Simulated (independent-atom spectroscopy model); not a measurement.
# Angle-resolved photoemission from 0.46 nm AlAs on Si

Model calculation of the angle-resolved photoelectron peak ratio of a uniform film on a substrate, with effective attenuation lengths from TPP-2M inelastic mean free paths (nominal band gaps) corrected for elastic scattering by the single-scattering albedo, Dirac-Hartree-Slater cross sections, magic-angle geometry in the dipole approximation. Angles are from the surface normal. Film AlAs (3.61 g/cm³) on Si (2.33 g/cm³), photon energy 1486.7 eV, peaks As 3p3/2 (film) and Si 2s (substrate).

Attenuation lengths: 2.60 nm for the film peak in the film, 2.59 nm for the substrate peak in the film and 2.75 nm in the substrate.

The ratio is R = R∞·[1 − exp(−d/(L_f cos θ))]/exp(−d/(L_s cos θ)), with L_f and L_s the first two lengths and R∞ = 1.133 the ratio of the bulk signals, which holds the third.

| emission angle (°) | film/substrate ratio |
| --- | --- |
| 0 | 0.219 |
| 10 | 0.223 |
| 20 | 0.235 |
| 30 | 0.257 |
| 40 | 0.295 |
| 45 | 0.323 |
| 50 | 0.360 |
| 55 | 0.410 |
